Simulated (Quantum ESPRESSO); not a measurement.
```
CELL_PARAMETERS angstrom
      5.74213     0.00000     0.00000
     -2.87106     4.97283     0.00000
      0.00000     0.00000     6.81586
ATOMIC_POSITIONS crystal
  K  0.66667 0.33333 0.75000
  K  0.33333 0.66667 0.25000
  K  0.00000 0.00000 0.50000
  K  0.00000 0.00000 0.00000
  C  0.33333 0.66667 0.75000
  C  0.66667 0.33333 0.25000
  O  0.59378 0.79689 0.75000
  O  0.40622 0.20311 0.25000
  O  0.79689 0.59378 0.25000
  O  0.20311 0.40622 0.75000
  O  0.20311 0.79689 0.75000
  O  0.79689 0.20311 0.25000
```
The cell comes from the Materials Project (a computed structure). It is K2CO3 in P6₃/mmc; whether this form has been observed was not checked. Stability against distortions was not tested. Forces on the atoms reach 0.14 eV/Å at this level.

A lattice sum over point charges, one formal value an element (K +1, C +4, O -2), with no Sternheimer factor, costs far less than a self-consistent run. Taken along the main axis of each site's self-consistent tensor, it gives:

| site | V along that axis, point charges (a.u.) |
|---|---|
| K1 (atoms 1, 2) | 0.032 |
| K2 (atoms 3, 4) | -0.024 |
| C (atoms 5, 6) | 0.405 |

Task: How do the values of a PBE PAW density (pw.x of a modified build of Quantum ESPRESSO, JTH datasets) with the all-electron reconstruction of Petrilli and co-workers compare?

Result: 
```tsv
site	Vzz, PAW (a.u.)	PAW over point charges
K1	0.454	14
K2	-0.050	2.1
C	0.370	0.9
```
  Cores are frozen. Against all-electron runs on small test molecules, this scheme's |Vzz| missed by +10 % on K, +9 % on C, −2 to +6 % on O. Where η passes 0.9 the sign of Vzz means little.
